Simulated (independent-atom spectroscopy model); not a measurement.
Simulated ion backscattering from a thin film (Rutherford cross sections with L'Ecuyer screening, mean atomic weights, no energy loss or resonances); ideal resolution, and atoms about as light as the ion give no peak. Conditions: 2.3 MeV ⁴He ions, scattering angle 170°.

Problem. Which composition gives this spectrum?

```tsv
energy (keV)	relative intensity
1981	23.6
2069	100.0
```

In this model the signal per atom, relative to the largest, is 0.552 for the peak at 1981, 1.00 for the peak at 2069.

A. Sm₇Pd₃
B. SmPd₃
C. SmPd
D. Sm₃Pd₄

Solution. A. Assignments: 1981 Pd, 2069 Sm. Intensity over signal per atom gives Pd 23.6/0.552 ≈ 43, Sm 100.0/1.00 ≈ 100, in the ratio 3 : 7.
